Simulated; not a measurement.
**Pressure against volume in TiZnN3**

The cell was found from a proposed guess, not taken from experiment.

Computed with DFT PBE, scalar-relativistic, plane waves, PAW. The final run on the 10-atom cell used 420 eV, a Γ-centred 12×12×2 mesh, 0.10 eV smearing and no spin polarisation.

```xyz
10
Lattice="3.0786 0.0000 0.0000 -1.5393 2.6661 0.0000 0.0000 0.0000 17.6179" Properties=species:S:1:pos:R:3 pbc="T T T"
Ti    1.5393    0.8887    7.1203
Ti    1.5393    0.8887    1.7639
Zn    0.0000    0.0000   10.0427
Zn    0.0000    0.0000    4.7427
N     0.0000    0.0000   14.0416
N     0.0000    0.0000   15.1429
N     0.0000    0.0000    8.0670
N     0.0000    1.7774    5.8571
N     0.0000    0.0000    2.8344
N     0.0000    1.7774    0.8239
```

The cell was set to several volumes, with shape and atoms relaxed at each where symmetry leaves them free. Pressure is positive in compression, and energies count from the lowest row. No row has a gap on its mesh.

```
row  V (Å³/atom)  P (GPa)  ΔE (meV/atom)
  1       12.725     3.02           11.4
  2       13.159        ?              ?
  3       13.593     0.83            1.9
  4       14.027     0.32            0.4
  5       14.460     0.01            0.0
  6       14.894    -0.15            0.1
  7       15.328    -0.21            0.5
  8       15.906    -0.24            1.0
```

Problem. Find B = −V·ΔP/ΔV from rows 4 and 6 and from rows 1 and 3, and from the two its slope B′ and its value B0 at zero pressure.

Solution. Rows 4 and 6 give −(14.027 + 14.894)/2 × (-0.15 − (0.32))/(14.894 − 14.027) = 7.8 GPa at a mean pressure of 0.09 GPa. Rows 1 and 3 give −(12.725 + 13.593)/2 × (0.83 − (3.02))/(13.593 − 12.725) = 33.2 GPa at a mean pressure of 1.93 GPa. So B′ = (33.2 − 7.8)/(1.93 − (0.09)) = 13.80 and B0 = 7.8 − 13.80 × (0.09) = 6.6 GPa. A third-order Birch–Murnaghan fit to all the energies gives B0 = 7.3 GPa and B′ = 24.5.

Problem. Estimate the pressure and energy of row 2.

Solution. From row 5, V0 = 14.460 × (1 + (0.01)/6.6) = 14.482 Å³/atom. Murnaghan's form P = (B0/B′)·[(V0/V)^B′ − 1] gives (6.6/13.80) × [(14.482/13.159)^13.80 − 1] = 1.32 GPa; the computed pressure is 1.71 GPa, so the estimate is off by -0.39 GPa. The work of compression from row 3, with the mean of the two pressures, gives ΔE = 1.9 + (1.32 + 0.83)/2 × (13.593 − 13.159)/160.2 × 1000 = 4.8 meV/atom (1 eV/Å³ = 160.2 GPa); the computed value is 5.2 meV/atom.

No dispersion correction is applied, so the spacing and binding between layers, chains or molecules are poorly described. All volumes keep the k mesh of the relaxed cell. A later test with randomly moved atoms came back to the same energy, though modes that don't fit the test's cell weren't probed.

Wall-clock times with 10 atoms in the input, where recorded: PBE fixed-volume relaxation (7 runs), 1.7 to 2.1 min each; PBE cell relaxation (2 runs), 3.3 to 3.9 min each. They ran on one thread of Intel Xeon 6975P-C (Granite Rapids). Launch command: `dft run input.yaml --threads 1 --pin off --max-ram 2560MiB --backend cpu --events-out ev --progress --plain --runs-dir out`. Each time covers all that its run computed. The hosts were shared with other jobs. The program was a development build.
